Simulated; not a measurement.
CaTiO₃ in space group Pnma (No. 62; Ca on 4c, Ti on 4b, O on 4c, O on 8d) is relaxed with PBEsol (plane waves, PAW). What lattice parameters of the conventional cell result?

a = 5.438 Å, b = 7.592 Å, c = 5.336 Å.

Give the free coordinates with the occupied sites.

In one choice of origin and axes:

```
atom  site  symmetry       x       y       z
----  ----  --------  ------  ------  ------
Ca      4c       .m.  0.4558  0.2500  0.4905
Ti      4b        -1  0.0000  0.0000  0.5000
O       4c       .m.  0.0201  0.2500  0.5792
O       8d         1  0.2093  0.0416  0.2086
```

Is it a metal or does it have a gap at this level?

A gap of 2.43 eV, direct.

The workflow started from a Materials Project entry (that database holds measured and hypothetical structures alike); the Crystallography Open Database files this formula in space group No. 62, but the cells were not matched. Whether it is the stable phase at ambient conditions was not checked. The cell was relaxed with PBEsol under the symmetry of its start; phonons on a q-mesh show no instability. No spin polarisation was allowed.

Potentials: the earlier of the program's two PAW sets. The files were generated under PBE; for other functionals the program regenerates the frozen cores, and for LDA and PBEsol the local potential too.
